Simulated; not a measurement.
ZnSnP₂:
```xyz
8
Lattice="-2.8252 2.8252 5.6629 2.8252 -2.8252 5.6629 2.8252 2.8252 -5.6629" Properties=species:S:1:pos:R:3 pbc="T T T"
Zn     0.0000     2.8252     2.8315
Zn     0.0000     0.0000     0.0000
Sn     2.8252     0.0000     2.8315
Sn     0.0000     0.0000     5.6629
P      1.4126     1.2897    -1.4157
P      1.4126     1.5355     4.2472
P      1.5355    -1.4126     7.0786
P      1.2897     4.2378     1.4157
```

Relaxed with r²SCAN. Special points in fractions of this cell's reciprocal vectors: Γ (0.000, 0.000, 0.000); X (0.000, 0.000, 0.500); P (0.250, 0.250, 0.250); N (0.000, 0.500, 0.000); M (0.500, 0.500, -0.500); S (0.312, 0.688, -0.312); S0 (-0.312, 0.312, 0.312); R (-0.124, 0.124, 0.500); G (0.500, 0.500, -0.124).

Q: List the band energies nearest the valence-band maximum at these points for r²SCAN with spin–orbit coupling (plane waves, PAW).

A: In eV from the valence-band maximum; about four levels below and three above (degenerate sets whole), none deeper than 8.9 eV; points with the same levels are listed once.

| k | below | above |
|---|---|---|
| Γ | -0.01 -0.01 0.00 0.00 | 1.23 1.23 1.62 1.62 |
| X | -0.86 -0.86 -0.85 -0.85 | 1.42 1.42 1.42 1.42 |
| P | -1.12 -1.12 -1.10 -1.10 | 1.95 1.95 1.95 |
| N | -1.54 -1.54 -1.03 -1.03 | 2.76 2.76 2.90 2.90 |
| M | -1.45 -1.45 -1.45 -1.45 | 1.59 1.59 1.59 1.59 |
| S | -1.18 -1.15 -1.00 -0.98 | 1.81 1.82 2.62 |
| R | -1.15 -1.15 -1.11 -1.11 | 1.75 1.75 1.77 1.77 |

Space group I-42d (chalcopyrite). The cell was relaxed with r²SCAN under the symmetry of its start.

Potentials: the later of the program's two PAW sets.
